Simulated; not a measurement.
SnPd$_{3}$ (Cu3Au type, space group No. 221) under volume change, plane-wave PAW PBE, scaled uniformly.

| V (Å³/atom) | E − E(relaxed) (meV/atom) | P (GPa) |
|---|---|---|
| 14.994 | 76.1 | 18.20 |
| 15.488 | ___ | ___ |
| 15.982 | 7.4 | 4.94 |
| 16.477 | 0.0 | 0.00 |
| 16.971 | 6.5 | -4.07 |
| 17.465 | 24.4 | -7.41 |
| 17.960 | ___ | ___ |

Q: Fill in the missing entries.

A: 
- 15.488, E − E(relaxed) (meV/atom): 31.6
- 15.488, P (GPa): 10.93
- 17.960, E − E(relaxed) (meV/atom): 51.6
- 17.960, P (GPa): -10.16

Q: What does a third-order Birch–Murnaghan fit give for V₀, B₀ and B′?

A: V₀ = 16.48 Å³/atom, B₀ = 149 GPa, B′ = 5.5.

Space group Pm-3m (Cu3Au type). The workflow started from an entry of the Crystallography Open Database (COD), which files this formula under 2 space groups. Whether it is the stable phase at ambient conditions was not checked. The cell was relaxed with PBE under the symmetry of its start; its stability against distortions is not shown here. No spin polarisation was allowed. Spin–orbit coupling is left out wherever it is not named.

Potentials: the later of the program's two PAW sets.
